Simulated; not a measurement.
Input:

InP:
```xyz
8
Lattice="4.1526 0.0000 0.0000 -2.0763 3.5962 0.0000 0.0000 0.0000 13.5970" Properties=species:S:1:pos:R:3 pbc="T T T"
In     2.0763     1.1987    13.5970
P      2.0763     1.1987     2.5523
In     0.0000     0.0000     3.4008
P      0.0000     0.0000     5.9443
In     0.0000     2.3975     6.7985
P      0.0000     2.3975     9.3508
In     0.0000     0.0000    10.1994
P      0.0000     0.0000    12.7428
```

This is the PBEsol-relaxed structure. Tensor components refer to the Cartesian frame of this cell.

All from PBEsol (plane waves, PAW), unless another level is named. Predict the Young's modulus.

82.9 GPa.

What about the elastic constants (relaxed ions, GPa)?

C11 = 113, C12 = 49.0, C13 = 37.3, C33 = 127, C44 = 27.2.

Predict the piezoelectric stress constants (proper, relaxed ions, C/m²).

e31 = e32 = -0.04.

Space group P6_3mc. The start of the workflow was typed in or built on a structure type; the Crystallography Open Database copy checked does not list it. It is not the phase usual at ambient conditions (space group No. 216). Symmetry was held in the PBEsol relaxation; whether a distortion lowers the energy is not shown. Signs of piezoelectric constants follow the polarity of the cell as given.

Potentials: the earlier of the program's two PAW sets. The files were generated under PBE; for other functionals the program regenerates the frozen cores, and for LDA and PBEsol the local potential too.
